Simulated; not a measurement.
The relaxed structure here is a generated cell of TiTe2: the first start was made by a random draw of sites in a space group, and the end was not matched to a known phase here, so it may be hypothetical. Known forms of TiTe2 include space group No. 164.

A relaxed structure of TiTe2. Space group Immm (No. 71). Method: PBEsol (plane waves to 420 eV, PAW, scalar-relativistic).

```cif
data_Te6Ti3
_chemical_formula_sum 'Te6 Ti3'
_space_group_name_H-M_alt 'P 1'
_space_group_IT_number 1
_cell_length_a 7.60597
_cell_length_b 7.60597
_cell_length_c 7.60597
_cell_angle_alpha 140.731
_cell_angle_beta 114.412
_cell_angle_gamma 79.194
loop_
_space_group_symop_operation_xyz
  'x, y, z'
loop_
_atom_site_label
_atom_site_type_symbol
_atom_site_fract_x
_atom_site_fract_y
_atom_site_fract_z
_atom_site_occupancy
Te1 Te 0.17993 0.50000 0.67993 1
Te2 Te 0.82007 0.50000 0.32007 1
Te3 Te 0.57639 0.83523 0.74116 1
Te4 Te 0.42361 0.16477 0.25884 1
Te5 Te 0.90593 0.16477 0.74116 1
Te6 Te 0.09407 0.83523 0.25884 1
Ti1 Ti 0.50000 0.50000 0.00000 1
Ti2 Ti 0.50000 0.00000 0.50000 1
Ti3 Ti 0.00000 0.00000 0.00000 1
```

* **Volume per atom**: 27.42 Å³
* **Density**: 6.12 g/cm³
* **Band gap**: zero (metallic)
* **Density of states at the Fermi level**: about 0.72 states/eV/atom (0.05 eV Fermi–Dirac broadening, 11×11×11 k-mesh)
* **Shortest distances**: Ti–Ti 2.56 Å; Te–Ti 2.64 Å; Te–Te 2.96 Å
* **k-mesh**: 11×11×11

Band energies at high-symmetry points (eV from the Fermi level; labels of this space group; no spin-orbit coupling), from −5 eV up to 2.1 eV:

```
point                                                                                                                                                         energies
-----  ---------------------------------------------------------------------------------------------------------------------------------------------------------------
Γ                         -4.62 -4.55 -4.36 -3.99 -3.50 -3.32 -2.96 -2.37 -2.23 -1.56 -1.56 -1.54 -1.33 -0.75 -0.66 -0.52 0.05 0.42 0.50 0.54 0.57 0.88 1.01 1.24 1.65
X                  -4.62 -4.26 -3.65 -3.35 -3.23 -3.15 -2.63 -2.51 -2.48 -2.07 -1.81 -1.55 -1.53 -1.53 -0.81 -0.43 -0.13 -0.10 0.56 0.64 1.18 1.24 1.39 1.39 1.64 2.13
F2                         -4.81 -4.80 -4.20 -3.26 -2.84 -2.44 -1.97 -1.64 -1.53 -1.22 -1.17 -0.50 -0.45 -0.20 -0.14 0.30 0.52 0.62 0.67 0.92 0.99 1.23 1.29 1.33 1.81
Σ0                         -4.81 -4.80 -4.20 -3.26 -2.84 -2.44 -1.97 -1.64 -1.53 -1.22 -1.17 -0.50 -0.45 -0.20 -0.14 0.30 0.52 0.62 0.67 0.92 0.99 1.23 1.29 1.33 1.81
Y0                  -4.59 -4.18 -3.66 -3.48 -3.47 -3.08 -2.85 -2.52 -2.40 -2.10 -1.95 -1.65 -1.51 -1.39 -0.78 -0.57 -0.31 0.07 0.24 0.81 1.02 1.07 1.25 1.40 1.68 1.68
U0                  -4.59 -4.18 -3.66 -3.48 -3.47 -3.08 -2.85 -2.52 -2.40 -2.10 -1.95 -1.65 -1.51 -1.39 -0.78 -0.57 -0.31 0.07 0.24 0.81 1.02 1.07 1.25 1.40 1.68 1.68
R                  -4.69 -3.85 -3.47 -3.35 -3.23 -3.16 -2.33 -1.76 -1.62 -1.50 -0.77 -0.48 -0.32 0.07 0.19 0.49 0.55 0.85 0.86 0.88 0.97 1.19 1.20 1.61 1.63 1.88 2.08
W      -4.80 -3.89 -3.77 -3.64 -3.39 -3.28 -2.93 -2.82 -2.55 -2.42 -1.40 -0.67 -0.18 -0.11 -0.01 0.07 0.31 0.56 0.68 0.85 0.86 0.88 0.91 1.20 1.33 1.62 1.80 1.96 2.05
```

The relaxed cell holds bonded Te–Te pairs (2.96 Å). The run was made without spin polarisation, so magnetic order was not tested.

The run could not lose the symmetry of its start, so the end can be a saddle point.
